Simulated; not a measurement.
The slice is one period of a {110} plane through atoms; its size isn't given.

Method: PBE (plane waves to 420 eV, PAW, scalar-relativistic). Near the nuclei the fields are pseudised (PAW); where an atom keeps semicore shells as valence, they peak there.

```
|66776532111111112356776|
|77766532110000112356677|
|77665421100000011245667|
|66654321000000001234566|
|55543210000000000123455|
|44332110000000000112334|
|33322110000000000112233|
|33222110000000000112223|
|33332211000000001122333|
|44433221100000011223344|
|55443322100000012233445|
|66654332110000112334566|
|88765432211001122345678|
|99876533211111123356789|
|99986543211111123456899|
|99987543211111123457899|
|99986543211111123456899|
|99876533211111123356789|
|88765432211001122345678|
|66654332110000112334566|
|55443322100000012233445|
|44433221100000011223344|
|33332211000000001122333|
|33222110000000000112223|
|33322110000000000112233|
|44332110000000000112334|
|55543210000000000123455|
|66654321000000001234566|
|77665421100000011245667|
|77766532110000112356677|
|66776532111111112356776|
|66776542111111112456776|
```
Scale: ten equal steps from -1.52 (start of '0') to 0.92 (end of '9'), in the order '0123456789'. Values: log₁₀ of the valence density in e/Å³. The map has 23 points along u (one character each, u = 0 at the left) and 32 along v (v = 0 in the bottom row). The scale is logarithmic, as a density can span decades between atoms and voids.

```
|xxx@@%=.  ....  .=%@@xx|
|xx%@@#-   ....   -#@@%x|
|@@@@%+.    ..    .+%@@@|
|@@@%*:     ..     :*%@@|
|%%#+:      ..      :+#%|
|==-.                .-=|
|::..                ..:|
|---::::...    ...::::--|
|+++++==-:..  ..:-==++++|
|+++***+=-:.  .:-=+***++|
|+++++**+=:....:=+**++++|
|====++**+-:..:-+**++===|
|:-===+**+=:..:=+**+===-|
|xx:===+**=:..:=**+===:x|
|xxx-==+**=:..:=**+==-xx|
|xxx:==+**=:..:=**+==:xx|
|xxx-==+**=:..:=**+==-xx|
|xx:===+**=:..:=**+===:x|
|:-===+**+=:..:=+**+===-|
|====++**+-:..:-+**++===|
|+++++**+=:....:=+**++++|
|+++***+=-:.  .:-=+***++|
|+++++==-:..  ..:-==++++|
|---::::...    ...::::--|
|::..                ..:|
|==-.                .-=|
|%%#+:      ..      :+#%|
|@@@%*:     ..     :*%@@|
|@@@@%+.    ..    .+%@@@|
|xx%@@#-   ....   -#@@%x|
|xxx@@%=.  ....  .=%@@xx|
|xxx%@%=.  ....  .=%@%xx|
```
Scale: ten equal steps from 0.04 (start of ' ') to 0.85 (end of '@'), in the order ' .:-=+*#%@'. Values: electron localisation function (ELF). The map has 23 points along u (one character each, u = 0 at the left) and 32 along v (v = 0 in the bottom row). Points within 0.5 Å of a nucleus are blanked (x), as the pseudised field means little there.

### Question
Which relaxed crystal do these maps come from?
A) YN (rock salt)
B) SnTe (rock salt)
C) MgS (rock salt)
D) LaBi (rock salt)

### Answer
D, LaBi (rock salt). Atoms on the slice: La at (0.00, 0.00); Bi at (0.00, 0.50)

All were relaxed with their symmetry unable to fall. LaBi is run without spin polarisation. Spin-orbit coupling is left out. YN is run without spin polarisation.
